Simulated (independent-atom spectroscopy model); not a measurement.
**X-ray fluorescence of Zr₂InN**

Material: Zr₂InN, density 7.385 g/cm³ (from a DFT-relaxed cell). Simulated primary fluorescence of a thick homogeneous sample (Sherman equation, xraylib cascade cross sections); no secondary enhancement or detector response. Only a fixed set of main lines is modelled (Kα, Kβ; from Sc Lℓ, Lη, Lα, Lβ1-4,6,15, Lγ1-3; from Gd Mα and Mβ, which are rough), and Siegbahn partners within 80 eV are merged at their weighted mean. Lines under 1 keV or 0.3 % are left out.

Conditions: 17.479 keV photons, incidence 90°, take-off 30° from the surface.

```tsv
energy (keV)	assignment	relative intensity	depth (μm)
1.792	Zr Lℓ	1.3	0.48
1.876	Zr Lη	0.57	0.53
2.042	Zr Lα1,2	45.6	0.65
2.124	Zr Lβ1	23.3	0.72
2.171	Zr Lβ6	0.33	0.76
2.196	Zr Lβ3,4	9.7	0.78
2.219	Zr Lβ2,15	0.68	0.80
2.503	Zr Lγ2,3	0.69	0.38
2.905	In Lℓ	2.7	0.49
3.112	In Lη	1.0	0.59
3.286	In Lα1,2	100.0	0.67
3.487	In Lβ1	47.6	0.78
3.559	In Lβ3,4	26.2	0.82
3.608	In Lβ6	0.94	0.85
3.714	In Lβ2,15	15.0	0.91
3.922	In Lγ1	5.2	0.77
4.160	In Lγ2,3	4.7	0.77
```

The depth is the 1/e sampling depth of each line in this geometry.

Question: How do the shares of the listed intensity compare with the atomic fractions?

Answer: In: 71.2 % of the intensity, 25.0 % of the atoms; Zr: 28.8 % of the intensity, 50.0 % of the atoms. Excitation, fluorescence yield and absorption in the matrix differ from line to line. No peak is listed for N (not excited, outside the range or under the cut).
